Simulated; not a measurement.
Starting cell, NbN (rock salt):

```xyz
2
Lattice="0.0000 2.2056 2.2056 2.2056 0.0000 2.2056 2.2056 2.2056 0.0000" Properties=species:S:1:pos:R:3 pbc="T T T"
N      0.0000     0.0000     0.0000
Nb     2.2056     2.2056     2.2056
```

Scan: atom 2 (Nb, nearest neighbour N at 2.206 Å; its periodic images, 3.1 Å or more away, move with it) is displaced along Cartesian z, direction (0.000, 0.000, 1.000) in Cartesian axes, by s. The other atoms stay.

Computed with r2SCAN (plane waves to 500 eV, PAW, scalar-relativistic). k mesh 15×15×15 (Γ-centred), Fermi-Dirac smearing 0.05 eV. E stands for the smeared free energy. With partly filled bands, energies and forces of such displacements shift with the k mesh and the smearing. NbN is run without spin polarisation. NbN was relaxed with its symmetry unable to fall. This is a high-temperature form of NbN. ΔE is measured from the undisplaced structure. The last digit holds for this mesh only.

| s (Å) | ΔE (meV/cell) |
|---|---|
| -0.440 | 1082.0 |
| -0.352 | withheld |
| -0.264 | 294.5 |
| -0.176 | 121.3 |
| -0.088 | 27.3 |
| 0.000 | 0.0 |
| 0.088 | 27.3 |
| 0.176 | 121.3 |
| 0.264 | 294.5 |
| 0.352 | withheld |
| 0.440 | 1082.0 |

Q: Fit an even polynomial form (powers 2, 4, 6) to the given rows and predict ΔE at s = 0.352.

A: Least squares on the 9 given rows: ΔE = (3659)·s² + (7139)·s⁴ + (14610)·s⁶, in meV/cell with s in Å; root-mean-square residual 0.77 meV/cell. At 0.352 the fit gives 590.8 meV/cell; the calculation gives 594.5 meV/cell, so the interpolation is off by -3.7 (-0.6 %). The quadratic term alone would give 453.4 meV/cell.

(For displaced atoms, the force is minus the slope of the energy, and its curvature is a force constant, which sets phonon frequencies.)
